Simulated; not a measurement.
Input file for the program:

Input:
```yaml
crystal:
  lattice:
    - [3.126322065, 0.0, 0.0]
    - [-1.5631610325, 2.7074743287, 0.0]
    - [0.0, 0.0, 9.986395323]
  atoms:
    - { symbol: Al, position: [0.6666666667, 0.3333333333, 0.9994184744] }
    - { symbol: N, position: [0.6666666667, 0.3333333333, 0.1950404774] }
    - { symbol: Al, position: [0.0, 0.0, 0.2453386346] }
    - { symbol: N, position: [0.0, 0.0, 0.4404875489] }
    - { symbol: Al, position: [0.6666666667, 0.3333333333, 0.4904520173] }
    - { symbol: N, position: [0.6666666667, 0.3333333333, 0.6875250627] }
    - { symbol: Si, position: [0.0, 0.0, 0.7615913645] }
    - { symbol: C, position: [0.0, 0.0, 0.9346494201] }
kpoints:
  mp_grid: { grid: [10, 10, 3] }
hamiltonian:
  xc: pbesol
  pseudopotentials: { paw: { folder: ./paw }, kind: paw }
scf:
  occupations: { method: fixed }
phonons:
  method: dfpt
  response_accuracy: low
  eigenvectors: true
  rigid_motions: translations
  dielectric: true
```

Output (shortened):

```
Pseudopotential: Al, paw, valence charge 3
Pseudopotential: N, paw, valence charge 5
Pseudopotential: Si, paw, valence charge 4
Pseudopotential: C, paw, valence charge 4
Functional definition: PBEsol
Crystal: 8 atoms, lattice volume = 84.529 Å³
Basis set: ecut = 420 eV, 1641 PW (Γ), exchange–correlation on 48×48×144 points (8 copies of the dense FFT grid, shifted against one another)
Bands: 24, of which v1, the nominal top of the filled ones, is band 16 counted from 1 (15 counted from 0)
Symmetry: 6 space group operations
k-points: 86 of 300 (irreducible under 2 space group operations, time reversal used)
SCF iter   1: F=—  HF=-3593.150559 eV  |F-HF|=—  |Δ(HF+E_count)|=         —  Δρ=1.37e-1  dr2=2.79e1  ethr=3.10e-3  ⟨swp⟩=4.3  Hψ=9069  notcnv=0  defer=481
preconditioner: auto → none
SCF iter   2: F=—  HF=-3590.484075 eV  |F-HF|=—  |Δ(HF+E_count)|=    2.67e0  Δρ=1.31e-1  dr2=8.02e1  ethr=3.10e-3  ⟨swp⟩=4.4  Hψ=6053  notcnv=0  defer=503  recentre
WARN: iter 2: σ=0 fill of 16 bands saw a band overlap (occupied 11.2659 eV > unoccupied 10.0108 eV) — on an unconverged iterate often a transient of an (band_overlap_at_count)
SCF iter   3: F=—  HF=-3588.035915 eV  |F-HF|=—  |Δ(HF+E_count)|=    2.45e0  Δρ=6.53e-2  dr2=1.36e1  ethr=3.10e-3  ⟨swp⟩=4.0  Hψ=5818  notcnv=0  defer=468
SCF iter   4: F=—  HF=-3585.306430 eV  |F-HF|=—  |Δ(HF+E_count)|=    2.73e0  Δρ=3.23e-2  dr2=2.84e0  ethr=3.10e-3  ⟨swp⟩=3.0  Hψ=4457  notcnv=0  defer=480
SCF iter   5: F=—  HF=-3584.669937 eV  |F-HF|=—  |Δ(HF+E_count)|=   6.36e-1  Δρ=1.48e-2  dr2=3.82e-1  ethr=3.10e-3  ⟨swp⟩=3.0  Hψ=4397  notcnv=0  defer=482
WARN: iter 5: σ=0 fill of 16 bands saw a band overlap (occupied 9.7568 eV > unoccupied 9.7566 eV) — on an unconverged iterate often a transient of an (band_overlap_at_count)
SCF iter   6: F=—  HF=-3584.655126 eV  |F-HF|=—  |Δ(HF+E_count)|=   1.48e-2  Δρ=9.48e-3  dr2=3.82e-1  ethr=1.19e-3  ⟨swp⟩=3.0  Hψ=4060  notcnv=0  defer=509
SCF iter   7: F=—  HF=-3584.597706 eV  |F-HF|=—  |Δ(HF+E_count)|=   5.74e-2  Δρ=3.94e-3  dr2=1.02e-1  ethr=1.19e-3  ⟨swp⟩=1.9  Hψ=2018  notcnv=0  defer=510
SCF iter   8: F=—  HF=-3584.585345 eV  |F-HF|=—  |Δ(HF+E_count)|=   1.24e-2  Δρ=2.22e-3  dr2=2.82e-2  ethr=3.19e-4  ⟨swp⟩=1.5  Hψ=2722  notcnv=0  defer=510
SCF iter  17: F=-3584.578894 eV  HF=-3584.578894 eV  |F-HF|=3.87e-11  |Δ(HF+E_count)|=  1.64e-11  Δρ=2.13e-7  dr2=5.69e-11  ethr=1.00e-12  ⟨swp⟩=15.1  Hψ=16094  notcnv=0
SCF 1 converged in 17 iterations: F = -3584.578894 eV  dr2 = 5.69e-11
NSCF: frozen V_eff on 21 k-points
DFPT response loops at Γ: preconditioner auto → Resta (q_TF=auto, 2.321 Å⁻¹)  ε∞=12.5 (no band partly filled) …
── the response to a field inside a basis, on 12×12×4 k-points: an SCF that follows is theirs, and a resumed run solves both again ──
Crystal: 8 atoms, lattice volume = 84.529 Å³
Bands: 17, of which v1, the nominal top of the filled ones, is band 16 counted from 1 (15 counted from 0)
k-points: 156 of 576 (irreducible under 2 space group operations, time reversal used)
SCF iter   1: F=—  HF=-3584.565195 eV  |F-HF|=—  |Δ(HF+E_count)|=         —  Δρ=1.69e-4  dr2=6.11e-6  ethr=1.00e-1
preconditioner: auto → none
SCF iter   2: F=—  HF=-3584.565197 eV  |F-HF|=—  |Δ(HF+E_count)|=   1.71e-6  Δρ=7.93e-5  dr2=2.55e-6  ethr=1.91e-8
SCF iter   3: F=—  HF=-3584.565198 eV  |F-HF|=—  |Δ(HF+E_count)|=   1.14e-6  Δρ=4.87e-5  dr2=4.56e-6  ethr=7.96e-9
SCF iter   4: F=—  HF=-3584.565198 eV  |F-HF|=—  |Δ(HF+E_count)|=   5.83e-7  Δρ=1.27e-5  dr2=3.26e-7  ethr=7.96e-9
SCF iter   5: F=-3584.565198 eV  HF=-3584.565198 eV  |F-HF|=2.10e-10  |Δ(HF+E_count)|=   4.66e-8  Δρ=3.61e-6  dr2=6.39e-9  ethr=1.02e-9
SCF 1 converged in 5 iterations: F = -3584.565198 eV  dr2 = 6.39e-9
DFPT response loops at Γ: preconditioner auto → Resta (q_TF=auto, 2.321 Å⁻¹)  ε∞=10.2 (no band partly filled) …
SCF converged after 17 iterations
Free energy (F): -3584.578894 eV
Harris-Foulkes:  -3584.578894 eV  (|F-HF|=3.87e-11)
Internal energy: -3584.578894 eV  (E = F + TS)
E sigma→0 (E₀):  -3584.578894 eV
Fermi energy:    9.558881 eV
--- Per-component energies (eV) ---
  E_band       = 65.406198
  E_kinetic    = 598.967906
  E_local      = -741.072558  (includes V_loc(G=0)·N_el)
  E_nonlocal   = 179.927827
  E_hartree    = 267.987475
  E_xc         = -397.918931
  E_vxc        = -426.878148  (∫ρ·V_xc dr)
  E_paw        = -2334.684245  (= ΣΔE_a)
  E_vpaw       = -81.516349  (= ΣTr[D̂ρ^β])
  E_aug_tail   = 0.002580  (compensation charges beyond the density's cutoff)
  E_ewald      = -1157.983322
  E_core_change = 0.194375  (= ΣΔE_core)
  E_smearing   =  0.000000  (= −TS)
  E_closure    =  0.000000  (closes the sum)
  Σ components = -3584.578894   (vs F -3584.578894, Δ=0.00e0)
  [band-id]    e_kinetic+e_local+e_nonlocal+2·e_hartree+e_vxc+e_vpaw+e_augmentation_tail = 65.406209   (vs E_band 65.406198, Δ=1.04e-5)
--- Band table (eV; the first three rows and the last of 86) ---
  k-point 0: bands = ["-9.0760", "-7.5274", "-6.4431", "-3.3027", "0.7847", "3.7428", "4.0001", "4.9039", "4.9039", "6.1646", "6.1646", "6.7642", "6.7642", "7.4261", "9.5588", "9.5588", "9.9401", "12.3157", "13.6471", "14.9431", "14.9431", "15.5919", "16.6261", "17.2305"]
  k-point 1: bands = ["-9.0728", "-7.5538", "-6.3991", "-3.3662", "1.1825", "2.5017", "4.9040", "4.9040", "5.3519", "6.1634", "6.1634", "6.7655", "6.7655", "6.7890", "9.5589", "9.5589", "10.1570", "12.3533", "13.5142", "14.9374", "14.9374", "15.5254", "16.7940", "17.4935"]
  k-point 2: bands = ["-8.9477", "-7.4112", "-6.3454", "-3.1821", "0.9326", "3.5154", "3.8630", "4.5810", "4.7525", "5.7551", "6.0543", "6.3091", "6.6899", "7.3570", "8.9152", "9.4358", "10.5755", "12.7562", "13.9144", "14.3288", "15.2449", "15.7250", "16.4881", "16.9875"]
  k-point 85: bands = ["-7.2678", "-5.9769", "-5.3251", "-1.8948", "0.4622", "1.8951", "2.1243", "2.5807", "3.4996", "3.8362", "4.5525", "4.8024", "5.4384", "6.2185", "6.5802", "7.2181", "12.0416", "12.8241", "13.8668", "14.0353", "14.7352", "15.5718", "16.0293", "16.3006"]
--- Phonons (Γ-DFPT): 16 representative perturbations + reference, on 86 of 300 k-points (Σ response iterations 48) ---
  ASR residual: 1.971e-4 → 0.000e0 eV/Å²; symmetrization residual: 4.128e-5 eV/Å²
  ASR residual per site (eV/Å²): 1.75e-4 1.97e-4 1.85e-4 1.22e-4 2.78e-5 3.96e-5 4.03e-5 7.40e-5
  Γ frequencies (cm⁻¹): 0.00 0.00 0.00 166.10 166.10 175.96 175.96 235.28 235.28 316.70 354.42 423.36 423.36 515.98 586.56 697.79 697.79 702.47 704.18 704.18 742.45 742.45 775.10 1039.08
  ε∞ (high-frequency dielectric tensor):
        5.452582     0.000000     0.000000
        0.000000     5.452582     0.000000
        0.000000     0.000000     5.659715
  ε⁰ (static dielectric tensor: ions relaxed, cell fixed):
       10.765483     0.000000     0.000000
        0.000000    10.765483     0.000000
        0.000000     0.000000    11.673574
  ε⁰ − ε∞ (ionic part):
        5.312901     0.000000     0.000000
        0.000000     5.312901     0.000000
        0.000000     0.000000     6.013859
  softest optical mode at Γ: 166.10 cm⁻¹; the repairs (sum rule, projections) moved no ω² at Γ by more than (5.12 cm⁻¹)²
  Born effective charges Z* (e; rows j = field, columns β = displacement):
    site 0:
         2.41981    0.00000    0.00000
         0.00000    2.41981    0.00000
         0.00000    0.00000    2.35571
    site 1:
        -2.52331    0.00000    0.00000
         0.00000   -2.52331    0.00000
         0.00000    0.00000   -3.07175
    site 2:
         2.50540    0.00000    0.00000
         0.00000    2.50540    0.00000
         0.00000    0.00000    3.06905
    site 3:
        -2.50630    0.00000    0.00000
         0.00000   -2.50630    0.00000
         0.00000    0.00000   -3.14371
    site 4:
         2.50578    0.00000    0.00000
         0.00000    2.50578    0.00000
         0.00000    0.00000    3.22863
    site 5:
        -2.76189    0.00000    0.00000
         0.00000   -2.76189    0.00000
         0.00000    0.00000   -2.67507
    site 6:
         3.12375    0.00000    0.00000
         0.00000    3.12375    0.00000
         0.00000    0.00000    2.66125
    site 7:
        -2.76324    0.00000    0.00000
         0.00000   -2.76324    0.00000
         0.00000    0.00000   -2.42411
  Z* charge neutrality: 5.454e-3 e pre-enforcement
  solved inside a basis spanned on kpoints, on 12×12×4 k-points, its susceptibility summed on 18×18×6: ε∞ is read to err by 3.1e-2, Z* by 3.4e-2 e (field_mesh …
  optical modes at Γ without the LO–TO term, one row a degenerate level:
      ω (cm⁻¹)  modes    IR ((D/Å)²/amu)
        166.10      2             0.2189
        175.96      2             0.0387
        235.28      2             0.3264
        316.70      1             0.2417
        354.42      1             0.1238
        423.36      2            35.8605
        515.98      1            19.7101
        586.56      1            51.8286
        697.79      2             3.6920
        702.47      1             0.4217
        704.18      2            52.3607
        742.45      2            51.1476
        775.10      1             0.0873
       1039.08      1            10.0098
  optical modes at Γ + LO–TO along q̂ = [1.0000, 0.0000, 0.0000]:
      ω (cm⁻¹)  modes    IR ((D/Å)²/amu)
        166.10      1             0.1095
        166.82      1             0.0246
        175.96      1             0.0193
        176.09      1             0.0051
        235.28      1             0.1632
        236.01      1             0.0342
        316.70      1             0.2417
        354.42      1             0.1238
        423.36      1            17.9302
        473.80      1             4.9743
        515.98      1            19.7101
        586.56      1            51.8286
        697.79      1             1.8460
        698.15      1             0.0061
        702.47      1             0.4217
        704.18      1            26.1803
        722.66      1             0.6699
        742.45      1            25.5738
        775.10      1             0.0873
        900.46      1            66.1081
       1039.08      1            10.0098
  optical modes at Γ + LO–TO along q̂ = [0.0000, 1.0000, 0.0000]:
      ω (cm⁻¹)  modes    IR ((D/Å)²/amu)
        166.10      1             0.1095
        166.82      1             0.0246
        175.96      1             0.0193
        176.09      1             0.0051
        235.28      1             0.1632
        236.01      1             0.0342
        316.70      1             0.2417
        354.42      1             0.1238
        423.36      1            17.9302
        473.80      1             4.9743
        515.98      1            19.7101
        586.56      1            51.8286
        697.79      1             1.8460
        698.15      1             0.0061
        702.47      1             0.4217
        704.18      1            26.1803
        722.66      1             0.6699
        742.45      1            25.5738
        775.10      1             0.0873
        900.46      1            66.1081
       1039.08      1            10.0098
  optical modes at Γ + LO–TO along q̂ = [0.0000, 0.0000, 1.0000]:
      ω (cm⁻¹)  modes    IR ((D/Å)²/amu)
        166.10      2             0.2189
        175.96      2             0.0387
        235.28      2             0.3264
        317.37      1             0.0370
        354.70      1             0.0170
        423.36      2            35.8605
        533.03      1             0.6613
        697.79      2             3.6920
        700.95      1             0.5238
        704.18      2            52.3607
        742.45      2            51.1476
        772.76      1             6.5176
        790.95      1            49.2132
       1073.70      1            25.4530
```

Cost: around 9 core-minutes (rough) on shared cores.

Space group P3m1. The start of the workflow was typed in or built on a structure type; neither database checked (COD, Materials Project) lists it. Its standing as an ambient phase is unchecked. The PBEsol relaxation kept the symmetry of its start; its stability against distortions is not shown here.

Potentials: the earlier of the program's two PAW sets. The files were generated under PBE; for other functionals the program regenerates the frozen cores, and for LDA and PBEsol the local potential too.

The program is a plane-wave DFT code.
